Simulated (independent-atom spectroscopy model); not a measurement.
# Angle-resolved photoemission from 4.3 nm SiC on GaAs

Simulated: angle-resolved photoelectron peak ratio of a uniform film on a substrate, with effective attenuation lengths from TPP-2M inelastic mean free paths (nominal band gaps) corrected for elastic scattering by the single-scattering albedo, Dirac-Hartree-Slater cross sections, magic-angle geometry in the dipole approximation. Angles are from the surface normal. Film SiC (2.99 g/cm³) on GaAs (5.32 g/cm³), photon energy 5414.7 eV, peaks Si 1s (film) and As 2p3/2 (substrate).

Attenuation lengths: 6.05 nm for the film peak in the film, 6.80 nm for the substrate peak in the film and 6.23 nm in the substrate.

The ratio is R = R∞·[1 − exp(−d/(L_f cos θ))]/exp(−d/(L_s cos θ)), with L_f and L_s the first two lengths and R∞ = 1.773 the ratio of the bulk signals, which holds the third.

```tsv
emission angle (°)	film/substrate ratio
0	1.70
10	1.73
20	1.85
30	2.06
40	2.45
45	2.75
50	3.18
55	3.80
```
